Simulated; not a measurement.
PbS (rock salt, space group No. 225) under volume change, DFT-PBE with PAW potentials, scaled uniformly.

| V (Å³/atom) | E − E(relaxed) (meV/atom) | P (GPa) | gap on the k-mesh (eV) |
|---|---|---|---|
| 24.679 | ? | ? | ? |
| 25.493 | 17.9 | 3.73 | 0.27 |
| 26.306 | 4.2 | 1.71 | 0.39 |
| 27.120 | 0.0 | 0.00 | 0.49 |
| 27.933 | 3.8 | -1.47 | 0.58 |
| 28.747 | ? | ? | ? |
| 29.561 | 31.1 | -3.77 | 0.74 |

Complete the blanks.


- 24.679, E − E(relaxed) (meV/atom): 42.7
- 24.679, P (GPa): 6.10
- 24.679, gap on the k-mesh (eV): 0.13
- 28.747, E − E(relaxed) (meV/atom): 14.5
- 28.747, P (GPa): -2.71
- 28.747, gap on the k-mesh (eV): 0.67

What does a third-order Birch–Murnaghan fit give for V₀, B₀ and B′?

V₀ = 27.12 Å³/atom, B₀ = 52.8 GPa, B′ = 4.3.

How does the gap respond to pressure near equilibrium?

dE_g/d ln V ≈ 3.3 eV, so dE_g/dP = −(dE_g/d ln V)/B₀ ≈ -62 meV/GPa (for the gap sampled on this mesh).

Space group Fm-3m (rock salt). Symmetry was held in the PBE relaxation. Spin–orbit coupling is left out wherever it is not named.

Potentials: the later of the program's two PAW sets.
